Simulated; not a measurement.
**Property card for GeMo2C**

GeMo$_{2}$C:
```yaml
crystal:
  lattice:
    - [3.14169, 0.00000, 0.00000]
    - [-1.57084, 2.72078, 0.00000]
    - [0.00000, 0.00000, 12.42898]
  atoms:
    - { symbol: Ge, position: [0.66667, 0.33333, 0.25000] }
    - { symbol: Ge, position: [0.33333, 0.66667, 0.75000] }
    - { symbol: Mo, position: [0.66667, 0.33333, 0.91038] }
    - { symbol: Mo, position: [0.33333, 0.66667, 0.08962] }
    - { symbol: Mo, position: [0.33333, 0.66667, 0.41038] }
    - { symbol: Mo, position: [0.66667, 0.33333, 0.58962] }
    - { symbol: C, position: [0.00000, 0.00000, 0.00000] }
    - { symbol: C, position: [0.00000, 0.00000, 0.50000] }
```

Space group P6_3/mmc (No. 194); conventional cell a = b = 3.1417 Å, c = 12.4290 Å, α = β = 90.00°, γ = 120.00°.

Method: r²SCAN (plane waves, PAW). Structure relaxed to zero pressure with the same functional. Other levels are named where they apply.

Cell and energy:

| Quantity | Result |
|---|---|
| Volume per atom | 13.28 Å³ |
| Density | 8.64 g/cm³ |
| Formation energy from the elements (no fitted shifts) | -0.060 eV/atom |

Electronic structure:

| Item | Result |
|---|---|
| Electronic character | metallic (no gap) |
| Density of states at the Fermi level | 0.56 states/eV per atom (mean over ±0.08 eV) |
| Gap with spin–orbit coupling | none (metallic) |

Mechanics:

| Item | Value |
|---|---|
| Bulk modulus (Birch–Murnaghan fit) | 223 GPa |
| Pressure derivative B′ | 4.5 |
| Elastic constants (relaxed ions, GPa) | C11 = 306, C12 = 160, C13 = 193, C33 = 327, C44 = 114 |
| Mechanical stability | stable (all eigenvalues of C positive) |
| Hill bulk and shear moduli | 225 and 83.3 GPa |
| Young's modulus | 223 GPa |
| Poisson's ratio | 0.34 |
| Debye temperature from the elastic constants | 438 K |

Charges:

| Item | Value |
|---|---|
| Bader charges | Ge -0.49, Mo +0.99, C -1.49 e |

The start of the workflow was typed in or built on a structure type; neither database checked (COD, Materials Project) lists it. Whether it is the stable phase at ambient conditions was not checked. The cell was relaxed with r²SCAN under the symmetry of its start; its stability against distortions is not shown here. No spin polarisation was allowed. As this level gives no gap, shear constants depend on the k-mesh and smearing (Fermi–Dirac, 0.1 eV here). The references are the lowest solids computed at this level, not always the standard phases. Scalar-relativistic: spin–orbit coupling is off unless named, which matters more the heavier the elements.

Potentials: the earlier of the program's two PAW sets. The files were generated under PBE; for other functionals the program regenerates the frozen cores, and for LDA and PBEsol the local potential too.
